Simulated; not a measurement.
BaTiO$_{3}$:
```
BaTiO3
1.0
    2.78776     1.60951     2.28030
   -2.78776     1.60951     2.28030
    0.00000    -3.21903     2.28030
Ba Ti O
1 1 3
Direct
  0.99894   0.99894   0.99894
  0.50767   0.50767   0.50767
  0.48957   0.98535   0.48957
  0.48957   0.48957   0.98535
  0.98535   0.48957   0.48957
```

Cartesian axes are those of the cell as given.

Q: Give the high-frequency dielectric tensor and the Born effective charge tensors of the independent atoms from DFPT, plane-wave PAW LDA.

A: 
ε∞:
```
6.35  0.00  0.00
0.00  6.35  0.00
0.00  0.00  6.04
```
Z* of atom 1 (Ba), rows: field, columns: displacement, in e:
```
2.81  0.00  0.00
0.00  2.81  0.00
0.00  0.00  2.78
```
Z* of atom 2 (Ti), rows: field, columns: displacement, in e:
```
6.84  0.00  0.00
0.00  6.84  0.00
0.00  0.00  6.24
```
Z* of atom 3 (O), rows: field, columns: displacement, in e:
```
-3.79   1.00   1.32
 1.00  -2.64  -0.76
 1.22  -0.71  -3.00
```

Born charges measure polarisation by displacement and can exceed static charges by far.

Space group R3m. This is a known low-temperature phase of the composition, computed here at zero pressure and temperature. The cell was relaxed with LDA under the symmetry of its start; phonons on a q-mesh show no instability. No spin polarisation was allowed. Scalar-relativistic: spin–orbit coupling is off unless named, which matters more the heavier the elements.

Potentials: the later of the program's two PAW sets.
